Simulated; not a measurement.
SbPt:
```
CELL_PARAMETERS angstrom
      3.37352     0.00000     0.00000
      0.00000     3.37352     0.00000
      0.00000     0.00000     3.37352
ATOMIC_POSITIONS crystal
  Pt 0.00000 0.00000 0.00000
  Sb 0.50000 0.50000 0.50000
```

Relaxed with PBEsol. Special points in fractions of this cell's reciprocal vectors: Γ (0.000, 0.000, 0.000); X (0.000, 0.500, 0.000); M (0.500, 0.500, 0.000); R (0.500, 0.500, 0.500).

Task: List the band energies nearest the Fermi level at these points for DFT-PBEsol with spin–orbit coupling with PAW potentials.

Result: In eV from the Fermi level; about four levels below and three above (degenerate sets whole), none deeper than 8.9 eV; points with the same levels are listed once.

| k | below | above |
|---|---|---|
| Γ | -1.90 -1.90 -0.42 -0.42 | 0.79 0.79 0.79 0.79 |
| X | -2.27 -2.27 -1.37 -1.37 | 4.44 4.44 5.35 5.35 |
| M | -0.64 -0.64 -0.01 -0.01 | 3.47 3.47 8.50 8.50 |
| R | -1.59 -1.59 -1.59 -1.59 | 0.61 0.61 1.88 1.88 1.88 1.88 |

Space group Pm-3m (CsCl type). The cell is a constructed one: a structure type filled with these elements; neither database checked (COD, Materials Project) lists it. COD files the formula under space group No. 194. Its standing as an ambient phase is unchecked. The cell was relaxed with PBEsol under the symmetry of its start. With PBEsol without spin–orbit coupling, C11 (143.5 GPa) comes out just below C12 (146.7 GPa), so the phase is at the edge of mechanical stability; so small a difference is sensitive to the k-mesh and smearing. No spin polarisation was allowed.

Potentials: the earlier of the program's two PAW sets. The files were generated under PBE; for other functionals the program regenerates the frozen cores, and for LDA and PBEsol the local potential too.
